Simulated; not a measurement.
K3Sb in space group Fm-3m (No. 225; K on 4b, K on 8c, Sb on 4a) at seven volumes, r²SCAN in a plane-wave PAW code, scaled uniformly. One row is withheld.

| V (Å³/atom) | P (GPa) | gap on the k-mesh (eV) |
|---|---|---|
| 34.352 | 1.74 | 1.75 |
| 35.484 | 1.06 | 1.61 |
| 36.617 | 0.49 | 1.47 |
| 37.749 | 0.00 | 1.34 |
| 38.882 | ? | ? |
| 40.014 | -0.77 | 1.11 |
| 41.147 | -1.08 | 1.01 |

Fit the shown pressures and predict the withheld one.

P = (3/2)B₀(x^(7/2) − x^(5/2))[1 + (3/4)(B′ − 4)(x − 1)] with x = (V₀/V)^(2/3). Least squares on the six rows gives V₀ = 37.749 Å³/atom, B₀ = 15.0 GPa, B′ = 4.30. At V = 38.882, x = 0.9805 and P = -0.42 GPa. The run itself gave -0.42 GPa.

Do the same for the gap.

A parabola in y = ln(V/V₀) gives E_g = 1.34 + (-4.1)y + (3)y² eV; at y = 0.0296 that is 1.22 eV. The run gave 1.22 eV.

The first step of the workflow began from a Materials Project structure, measured or hypothetical; the Crystallography Open Database files this formula in space group No. 225, but the cells were not matched. Its standing as an ambient phase is unchecked. The r²SCAN relaxation kept the symmetry of its start; whether a distortion lowers the energy is not shown. Spin–orbit coupling is left out wherever it is not named.

Potentials: the later of the program's two PAW sets.
